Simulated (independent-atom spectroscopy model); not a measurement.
Er₂SO₂: X-ray fluorescence

Material: Er₂SO₂, density 8.387 g/cm³ (from a DFT-relaxed cell). Calculated with the Sherman equation for a thick sample under monochromatic light: primary fluorescence only, ideal detector. Only a fixed set of main lines is modelled (Kα, Kβ; from Sc Lℓ, Lη, Lα, Lβ1-4,6,15, Lγ1-3; from Gd Mα and Mβ, which are rough), and Siegbahn partners within 80 eV are merged at their weighted mean. Lines under 1 keV or 0.3 % are left out.

Conditions: 15 keV photons, incidence 60°, take-off 40° from the surface.

```
energy (keV)  assignment  relative intensity  depth (μm)
       1.405    Er Mα1,2                 2.0        0.52
       6.151       Er Lℓ                 3.4         2.5
       6.944    Er Lα1,2               100.0         3.2
       7.058       Er Lη                 1.7         3.3
       7.745      Er Lβ4                12.8         3.8
       7.811      Er Lβ1                75.3         3.9
       7.909      Er Lβ6                 1.3         4.0
       7.939      Er Lβ3                18.1         4.0
       8.189   Er Lβ2,15                22.5         4.2
       9.088      Er Lγ1                 9.2         2.7
       9.412    Er Lγ2,3                 4.4         2.3
```

The depth is the 1/e sampling depth of each line in this geometry.

No peak is listed for S, O: its lines are not excited, lie outside the range or fall under the cut.
